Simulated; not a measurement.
# CdI2: all-electron results

```
Cd I
1.0
     0.00000    3.82583    3.82583
     3.82583    0.00000    3.82583
     3.82583    3.82583    0.00000
Cd I
1 2
Direct
  0.00000 0.00000 0.00000
  0.25000 0.25000 0.25000
  0.75000 0.75000 0.75000
```

Atom numbers follow the list: Cd1, I2, I3.

The structure comes from a relaxation in the same program, started in the fluorite type, and has space group Fm-3m. Whether it is a known phase or the ground state wasn't checked.

No spin–orbit coupling, which matters for the heavy atoms here.

Levels of theory: DFT, PBE, all-electron LAPW, scalar-relativistic; DFT, PBE, PAW with the program's default frozen-core files, scalar-relativistic.

For LAPW: a Γ-centred 11×11×11 k mesh, Fermi–Dirac smearing of 0.08 eV, basis error target 1 meV/atom, no spin polarisation. PAW takes a cutoff of 420 eV at this cell. The runs share mesh, smearing and spin set-up. Values come from LAPW unless marked.

```yaml
Bader_charges_from_the_PAW_run: Cd1 +0.85, I2 -0.43 e
Volume_per_atom: 251.9 bohr³
Pressure_at_this_cell: 0.4 kbar
```

**Question.** Give the computed value. Density of states at the Fermi level (0.2 eV bin).

**Answer.** 0.07 states/eV per cell.

**Question.** Predict this quantity. Band gap.

**Answer.** none: bands cross the Fermi level, a metal.

**Question.** Give the computed value. Löwdin charges (with 0.21 e of the cell spilling out of the atomic basis, so their sizes and signs hang on that basis).

**Answer.** Cd1 1.14, I2 -0.47 e.

Cost: of two timed runs behind this (inputs of 3 atoms), the shorter needed 25 s of wall time and the longer 45 s, on one thread (processor not recorded). The program was a development build.
